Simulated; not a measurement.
A run. Input:

Input:
```yaml
crystal:
  lattice:
    - [0.0, 1.9052525671, 1.9052525671]
    - [1.9052525671, 0.0, 1.9052525671]
    - [1.9052525671, 1.9052525671, 0.0]
  atoms:
    - { symbol: Ir, position: [0.0, 0.0, 0.0] }
kpoints:
  mp_grid: { grid: [18, 18, 18] }
basis: { xc_grid: 2 }
hamiltonian:
  xc: lda
  pseudopotentials: { paw: { folder: ./paw }, kind: paw }
scf:
  occupations: { method: gaussian, width: 0.1 }
relax:
  f_tol: 0.01
  max_steps: 60
  cell: { stress_tol: 0.015 }
output: { eigenvalues: true }
```

Output (shortened):

```
Pseudopotential: Ir, paw, valence charge 17
Functional definition: SPW92
Crystal: 1 atoms, lattice volume = 13.832 Å³
Basis set: ecut = 420 eV, 283 PW (Γ), exchange–correlation on 40×40×40 points (8 copies of the dense FFT grid, shifted against one another)
Bands: 13, of which v1, the nominal top of the filled ones, is band 9 counted from 1 (8 counted from 0)
Symmetry: 48 space group operations
Space group: Fm-3m (ITA 225), of the structure as read, at distance tolerance 2.4e-5 Å
k-points: 195 of 5832
SCF iter   1: F=—  HF=-11664.656878 eV  |F-HF|=—  |Δ(HF+E_count)|=         —  Δρ=5.08e-2  dr2=2.53e-1  ethr=3.10e-3  ⟨swp⟩=5.0  Hψ=13108  notcnv=0
preconditioner: auto → none
SCF iter   2: F=—  HF=-11664.562218 eV  |F-HF|=—  |Δ(HF+E_count)|=   9.47e-2  Δρ=1.59e-2  dr2=7.57e-3  ethr=1.49e-3  ⟨swp⟩=2.6  Hψ=5481  notcnv=0  defer=81
SCF iter   3: F=—  HF=-11664.558813 eV  |F-HF|=—  |Δ(HF+E_count)|=   3.40e-3  Δρ=7.11e-3  dr2=1.57e-3  ethr=4.45e-5  ⟨swp⟩=1.3  Hψ=2836  notcnv=0  defer=81
SCF iter   4: F=—  HF=-11664.557954 eV  |F-HF|=—  |Δ(HF+E_count)|=   8.59e-4  Δρ=1.96e-4  dr2=1.79e-6  ethr=9.22e-6  ⟨swp⟩=1.0  Hψ=2454  notcnv=0  defer=81
SCF iter   5: F=—  HF=-11664.557949 eV  |F-HF|=—  |Δ(HF+E_count)|=   5.04e-6  Δρ=3.33e-5  dr2=9.28e-8  ethr=5.88e-10  ⟨swp⟩=7.6  Hψ=12876  notcnv=0
SCF iter   6: F=-11664.557949 eV  HF=-11664.557949 eV  |F-HF|=2.00e-11  |Δ(HF+E_count)|=   3.48e-8  Δρ=1.45e-6  dr2=1.01e-10  ethr=5.46e-10  ⟨swp⟩=2.7  Hψ=9111  notcnv=0
SCF 1 converged in 6 iterations: F = -11664.557949 eV  dr2 = 1.01e-10
relax step   1: F+E_penalty+E_count = -11664.55794931 eV  Δ(F+E_penalty+E_count) = +0.000e0 eV  max|allowed force component| = 0.000e0 eV/Å  Δτ_max = 0.0000 Å  P = +0.139 GPa  Ω = 13.832 Å³  (6 SCF iters, dr2 threshold 1.00e-7 eV, accepted)
Crystal: 1 atoms, lattice volume = 13.845 Å³
iter 1 solved again at ethr=3.70e-10 eV; its pass at ethr=3.10e-3 eV (dr2=6.28e-8 eV) is discarded
SCF iter   1: F=—  HF=-11664.557940 eV  |F-HF|=—  |Δ(HF+E_count)|=         —  Δρ=3.79e-5  dr2=1.06e-7  ethr=3.70e-10  ⟨swp⟩=3.1  Hψ=17905  notcnv=0
preconditioner: auto → none
SCF iter   2: F=-11664.557940 eV  HF=-11664.557940 eV  |F-HF|=4.54e-9  |Δ(HF+E_count)|=   1.08e-8  Δρ=1.57e-5  dr2=8.86e-9  ethr=2.85e-10  ⟨swp⟩=2.3  Hψ=8525  notcnv=0
SCF 2 converged in 2 iterations: F = -11664.557940 eV  dr2 = 8.86e-9
relax step   2: F+E_penalty+E_count = -11664.55794035 eV  Δ(F+E_penalty+E_count) = +8.955e-6 eV  max|allowed force component| = 0.000e0 eV/Å  Δτ_max = 0.0000 Å  P = -0.240 GPa  Ω = 13.845 Å³  energy of the carried Pulay correction = -4.857e-6 eV  (2 SCF …
Crystal: 1 atoms, lattice volume = 13.837 Å³
iter 1 solved again at ethr=5.13e-11 eV; its pass at ethr=3.10e-3 eV (dr2=8.72e-9 eV) is discarded
SCF iter   1: F=—  HF=-11664.557950 eV  |F-HF|=—  |Δ(HF+E_count)|=         —  Δρ=1.52e-5  dr2=3.03e-8  ethr=5.13e-11  ⟨swp⟩=3.0  Hψ=18000  notcnv=0
preconditioner: auto → none
SCF iter   2: F=—  HF=-11664.557950 eV  |F-HF|=—  |Δ(HF+E_count)|=   1.10e-8  Δρ=2.90e-6  dr2=3.87e-10  ethr=5.13e-11  ⟨swp⟩=2.0  Hψ=4025  notcnv=0
SCF iter   3: F=—  HF=-11664.557950 eV  |F-HF|=—  |Δ(HF+E_count)|=  4.00e-11  Δρ=1.32e-6  dr2=6.91e-11  ethr=2.28e-12  ⟨swp⟩=2.3  Hψ=4262  notcnv=0
SCF iter   4: F=-11664.557950 eV  HF=-11664.557950 eV  |F-HF|=7.28e-12  |Δ(HF+E_count)|=  1.46e-11  Δρ=8.40e-8  dr2=2.14e-13  ethr=1.00e-12  ⟨swp⟩=4.0  Hψ=9998  notcnv=0
SCF 3 converged in 4 iterations: F = -11664.557950 eV  dr2 = 2.14e-13
relax step   3: F+E_penalty+E_count = -11664.55794959 eV  Δ(F+E_penalty+E_count) = -2.853e-7 eV  max|allowed force component| = 0.000e0 eV/Å  Δτ_max = 0.0000 Å  P =  0.000 GPa  Ω = 13.837 Å³  energy of the carried Pulay correction = -1.782e-6 eV  (4 SCF iters, accepted)
Crystal: 1 atoms, lattice volume = 13.837 Å³
iter 1 solved again at ethr=7.65e-8 eV; its pass at ethr=3.10e-3 eV (dr2=1.30e-5 eV) is discarded
SCF iter   1: F=—  HF=-11664.557953 eV  |F-HF|=—  |Δ(HF+E_count)|=         —  Δρ=1.55e-6  dr2=5.26e-11  ethr=7.65e-8  ⟨swp⟩=3.0  Hψ=20029  notcnv=0
preconditioner: auto → none
SCF iter   2: F=—  HF=-11664.557954 eV  |F-HF|=—  |Δ(HF+E_count)|=   4.14e-7  Δρ=7.63e-7  dr2=2.00e-11  ethr=3.09e-13 (applied; sched 1.00e-12)  ⟨swp⟩=3.2  Hψ=5699  notcnv=0
SCF iter   3: F=—  HF=-11664.557954 eV  |F-HF|=—  |Δ(HF+E_count)|=  3.64e-12  Δρ=2.69e-7  dr2=2.33e-12  ethr=1.18e-13 (applied; sched 1.00e-12)  ⟨swp⟩=2.2  Hψ=4166  notcnv=0
SCF iter   4: F=-11664.557954 eV  HF=-11664.557954 eV  |F-HF|=1.82e-12  |Δ(HF+E_count)|=    0.00e0  Δρ=7.14e-8  dr2=4.45e-13  ethr=1.00e-12  ⟨swp⟩=4.0  Hψ=7588  notcnv=0
SCF 4 converged in 4 iterations: F = -11664.557954 eV  dr2 = 4.45e-13
relax step   4: F+E_penalty+E_count = -11664.55795365 eV  Δ(F+E_penalty+E_count) = -4.058e-6 eV  max|allowed force component| = 0.000e0 eV/Å  Δτ_max = 0.0000 Å  P =  0.000 GPa  Ω = 13.837 Å³  stress off target by 3.58e-4 GPa  SCF on the basis re-selected at …
basis re-selected at this cell: Δ(F+E_penalty+E_count) = -4.058e-6 eV, ΔP =  0.000 GPa vs the last step
SCF converged after 4 iterations
Stability not checked: this state was not tested for a lower state beside it, because too few of the mixer's solves of this state at the end of the SCF gave a …
Free energy (F): -11664.557954 eV
Harris-Foulkes:  -11664.557954 eV  (|F-HF|=1.82e-12)
Internal energy: -11664.553090 eV  (E = F + TS)
E sigma→0 (E₀):  -11664.555522 eV
Entropy (-TS):   -0.004863 eV (-4.863 meV/atom)
Fermi energy:    26.204769 eV
--- Per-component energies (eV) ---
  E_band       = -78.617667
  E_kinetic    = 541.733454
  E_local      = -1079.540275  (includes V_loc(G=0)·N_el)
  E_nonlocal   = 196.950592
  E_hartree    = 403.186589
  E_xc         = -229.815766
  E_vxc        = -257.557493  (∫ρ·V_xc dr)
  E_paw        = -8994.175622  (= ΣΔE_a)
  E_vpaw       = -286.577431  (= ΣTr[D̂ρ^β])
  E_aug_tail   = 0.000335  (compensation charges beyond the density's cutoff)
  E_ewald      = -2503.304079
  E_core_change = 0.411683  (= ΣΔE_core)
  E_smearing   = -0.004863  (= −TS)
  E_closure    = 0.000000  (closes the sum)
  Σ components = -11664.557954   (vs F -11664.557954, Δ=0.00e0)
  [band-id]    e_kinetic+e_local+e_nonlocal+2·e_hartree+e_vxc+e_vpaw+e_augmentation_tail = -78.617641   (vs E_band -78.617667, Δ=2.59e-5)
--- Forces (eV/Å), atoms counted from 1 ---
  atom   1  Ir     0.00000000     0.00000000     0.00000000
  max |Σ_I F_I| component: 0.0 eV/Å
--- Stress (GPa, compression-positive) ---
       -0.000358       0.000000       0.000000
        0.000000      -0.000358       0.000000
        0.000000       0.000000      -0.000358
  P = ⅓ Tr σ = -0.0004 GPa (-0.004 kbar)
--- Band table (eV; the first three rows and the last of 195) ---
  k-point 0: bands = ["-66.9100", "-23.2238", "-23.2238", "-23.2238", "14.7733", "22.1235", "22.1235", "22.1235", "24.9441", "24.9441", "39.7638", "45.3410", "45.3410"]
  k-point 1: bands = ["-66.9078", "-23.2507", "-23.2274", "-23.2274", "14.9153", "22.0464", "22.1854", "22.1854", "24.9023", "24.9023", "40.0118", "44.6937", "45.5788"]
  k-point 2: bands = ["-66.9015", "-23.3280", "-23.2380", "-23.2380", "15.3260", "21.8493", "22.3478", "22.3478", "24.8106", "24.8106", "40.6938", "43.3706", "46.2729"]
  k-point 194: bands = ["-66.8130", "-23.8325", "-23.7473", "-23.5496", "19.6187", "20.6015", "21.6971", "24.3963", "27.7202", "34.4490", "34.6695", "35.9498", "39.7470"]
--- Relaxed structure (3 steps of the walk, 2 accepted, 1 SCFs on fresh bases) ---
  F+E_penalty+E_count = -11664.55795365 eV   max|allowed force component| = 0.000e0 eV/Å   (the final SCF, on the basis selected at the relaxed cell)
  cell:  # Å, volume = 13.8368 Å³
    - [0.0, 1.9054708948744845, 1.9054708948744845]
    - [1.9054708948744845, 0.0, 1.9054708948744845]
    - [1.9054708948744845, 1.9054708948744845, 0.0]
  atoms:
    - { symbol: Ir, position: [0.0, 0.0, 0.0] }
```

Cost: around 9 core-seconds (rough) on shared cores.

The cell was relaxed with LDA under the symmetry of its start. The run is not spin-polarised. Spin–orbit coupling is left out wherever it is not named.

Potentials: the earlier of the program's two PAW sets. The files were generated under PBE; for other functionals the program regenerates the frozen cores, and for LDA and PBEsol the local potential too.

The program is a plane-wave DFT code.
